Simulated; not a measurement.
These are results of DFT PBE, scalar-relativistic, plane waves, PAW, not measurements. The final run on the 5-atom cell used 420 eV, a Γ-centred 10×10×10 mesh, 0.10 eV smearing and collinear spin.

Energies over the elements count from the elements' standard structures at the same level (O₂ as a molecule), with no fitted energy shifts.

Question: Propose a candidate for a tetragonal metal with formula GdTiO₃, with a formation energy near −3.07 eV/atom, a density near 6.90 g/cm³ and a net moment near 1.3 μB per atom, in a cell of 5 atoms. Its symmetry should be P4mm (No. 99).

Answer: GdTiO₃, space group P4mm (No. 99). Gd is surrounded by 4 O at 2.50 Å, 4 O at 2.80 Å, 4 O at 3.11 Å, 4 Ti at 3.23 Å and 4 Ti at 3.60 Å; around Ti lie 6 O at 1.94–2.01 Å, 4 Gd at 3.23 Å and 4 Gd at 3.60 Å; around O on a site of symmetry 2mm lie 2 Ti at 1.96 Å and 2 Gd at 2.50 Å; O on a site of symmetry 4mm has 2 Ti at 1.94–2.01 Å, 8 O at 2.73–2.84 Å and 4 Gd at 2.80 Å.

```cif
data_structure
_symmetry_space_group_name_H-M 'P4mm'
_symmetry_Int_Tables_number 99
_cell_length_a 3.9238
_cell_length_b 3.9238
_cell_length_c 3.9554
_cell_angle_alpha 90.000
_cell_angle_beta 90.000
_cell_angle_gamma 90.000
_cell_volume 60.90
loop_
_atom_site_label
_atom_site_type_symbol
_atom_site_symmetry_multiplicity
_atom_site_Wyckoff_symbol
_atom_site_fract_x
_atom_site_fract_y
_atom_site_fract_z
_atom_site_occupancy
Gd1 Gd 1 b 0.50000 0.50000 0.32506 1
Ti1 Ti 1 a 0.00000 0.00000 0.74388 1
O1 O 2 c 0.00000 0.50000 0.71621 1
O2 O 1 a 0.00000 0.00000 0.23491 1
```

The volume per atom is 12.18 Å³. The density is 6.90 g/cm³, the energy over the elements is −3.07 eV/atom and the gap on the 10×10×10 mesh of the 5-atom cell is 0 eV (a metal). The net moment per atom is 1.30 μB. The moment by site is Gd 6.6; Ti -0.1 μB.

The structure comes from a generated guess, relaxed at this level; another structure or a mixture of phases may lie lower. Other answers may fit too; this one was computed.

In such compounds of Gd and Ti a zero gap at this level may well be an artefact, since no Hubbard U is applied. Another magnetic order may lie lower. A structure relaxed within its symmetry needn't be a true minimum. Site moments count only spheres around the atoms; the net moment includes the space between them.

Wall time of the runs with 5 atoms in the input, where recorded: PBE single point, 33 s; PBE cell relaxation (2 runs), 3.7 to 19 min each. They ran on one thread of Arm Neoverse N1. Launch command: `dft run input.yaml --threads 1 --pin off --max-ram 2560MiB --backend cpu --events-out ev --progress --plain --runs-dir out`. The times give a sense of scale, and aren't a controlled comparison. The hosts were shared, so the times are rough. The program was a development build.
